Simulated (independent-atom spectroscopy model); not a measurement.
## Microprobe k-ratios of Ni₃S₄

Material: Ni₃S₄, density 4.888 g/cm³ (from a DFT-relaxed cell). Simulated microprobe data: single-scattering Monte Carlo (8000 tracks, Dirac elastic cross sections, Joy-Luo stopping), k-ratios against notional pure-element standards, absorption on the way out, no fluorescence or Coster-Kronig feeding. H to Be give no line.

Beam 20 keV at normal incidence, take-off angle 40°.

```tsv
line	mass share (%)	k-ratio	k / mass fraction	escaping fraction	mean depth (nm)
Ni Kα	57.9	0.549	0.95	0.97	440
S Kα	42.1	0.342	0.81	0.69	570
```

Run: 0.67 s of CPU time on 1 thread of Intel(R) Xeon(R) Processor @ 2.60GHz (shared host), peak memory 0.87 GiB. The time includes the standards where they had not yet been cached.
